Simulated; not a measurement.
Data:

Li6SI2O:
```cif
data_I2Li6OS
_chemical_formula_sum 'Li6 I2 S1 O1'
_space_group_name_H-M_alt 'P 1'
_space_group_IT_number 1
_cell_length_a 6.25806
_cell_length_b 6.25806
_cell_length_c 6.25806
_cell_angle_alpha 60.000
_cell_angle_beta 60.000
_cell_angle_gamma 60.000
loop_
_space_group_symop_operation_xyz
  'x, y, z'
loop_
_atom_site_label
_atom_site_type_symbol
_atom_site_fract_x
_atom_site_fract_y
_atom_site_fract_z
_atom_site_occupancy
Li1 Li 0.27557 0.72443 0.72443 1
Li2 Li 0.72443 0.27557 0.27557 1
Li3 Li 0.72443 0.27557 0.72443 1
Li4 Li 0.27557 0.72443 0.27557 1
Li5 Li 0.72443 0.72443 0.27557 1
Li6 Li 0.27557 0.27557 0.72443 1
I1 I 0.25000 0.25000 0.25000 1
I2 I 0.75000 0.75000 0.75000 1
S1 S 0.00000 0.00000 0.00000 1
O1 O 0.50000 0.50000 0.50000 1
```

This is the PBE-relaxed structure.

Question: All from plane-wave PAW PBE, unless another level is named. Predict the electron effective mass with spin–orbit coupling.

Answer: 0.18, 0.59, 0.59 mₑ (principal values).

Question: Give the band gap.

Answer: 3.57 eV (direct).

Question: What about the formation energy from the elements (no fitted shifts)?

Answer: -1.39 eV/atom.

Question: And the valence-band maximum?

Answer: at X.

Question: And the weight of the conduction-edge state by species (Voronoi cells)?

Answer: Li 70 %, I 24 %, S 4 %.

Space group Fm-3m. The start of the workflow was typed in or built on a structure type; neither database checked (COD, Materials Project) lists it. Whether it is the stable phase at ambient conditions was not checked. The cell was relaxed with PBE under the symmetry of its start; its stability against distortions is not shown here. The volume moved by 23 % from the start of the relaxation. The references are the lowest solids computed at this level, not always the standard phases (solids in place of the gases). Scalar-relativistic: spin–orbit coupling is off unless named, which matters more the heavier the elements.

Potentials: the later of the program's two PAW sets.
